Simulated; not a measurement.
Mn3GeN:
```
Mn3GeN
1.0
    3.71675     0.00000     0.00000
    0.00000     3.71675     0.00000
    0.00000     0.00000     3.71675
Ge N Mn
1 1 3
Direct
  0.00000   0.00000   0.00000
  0.50000   0.50000   0.50000
  0.50000   0.50000   0.00000
  0.50000   0.00000   0.50000
  0.00000   0.50000   0.50000
```
The run is spin-polarised; directions of the spins, atom by atom: 0 0 ↑ ↑ ↑.

Relaxed with PBEsol. Special points in fractions of this cell's reciprocal vectors: Γ (0.000, 0.000, 0.000); X (0.000, 0.500, 0.000); M (0.500, 0.500, 0.000); R (0.500, 0.500, 0.500).

### Question
List the band energies nearest the Fermi level at these points for plane-wave PAW PBEsol.

### Answer
In eV from the Fermi level; about four levels below and three above (degenerate sets whole), none deeper than 8.9 eV; points with the same levels are listed once.

```tsv
k	below	above
Γ ↑	-1.14 -1.14 -1.14 -0.67 -0.67	0.31 0.31 0.31
X ↑	-1.10 -1.10 -0.79 -0.22	0.37 0.37 0.68
M ↑	-0.88 -0.63 -0.62 -0.59	1.00 1.00 1.10
R ↑	-1.90 -1.90 -1.90 -0.71 -0.71	0.55 0.55 0.55
Γ ↓	-0.09 -0.09 -0.04 -0.04 -0.04	0.27 0.27 0.27
X ↓	-0.54 -0.35 -0.35 -0.22	0.35 0.83 0.83
M ↓	-1.41 -1.41 -0.67 -0.34 -0.04	0.50 0.63 1.49
R ↓	-1.87 -1.87 -1.87 -1.37 -1.37 -1.37	0.51 0.51 1.17 1.17 1.17
```

Space group Pm-3m (anti-perovskite). The start of the workflow was typed in or built on a structure type; neither database checked (COD, Materials Project) lists it. Its standing as an ambient phase is unchecked. The PBEsol relaxation kept the symmetry of its start; its stability against distortions is not shown here. Magnetic state: ferromagnetic, chosen from 4 collinear starts compared on coarse meshes (ties went to the first, and starts can fall back to one state), not a proven ground state. The volume moved by -16 % from the start of the relaxation, and the Mn moments fell from 2.5 to about 0.8 μB: the levels belong to this collapsed, low-moment state. The orders were compared only at this volume, and non-collinear orders, common in Mn antiperovskite nitrides, were not tried. No Hubbard U is applied. Spin–orbit coupling is left out wherever it is not named.

Potentials: the earlier of the program's two PAW sets. The files were generated under PBE; for other functionals the program regenerates the frozen cores, and for LDA and PBEsol the local potential too.
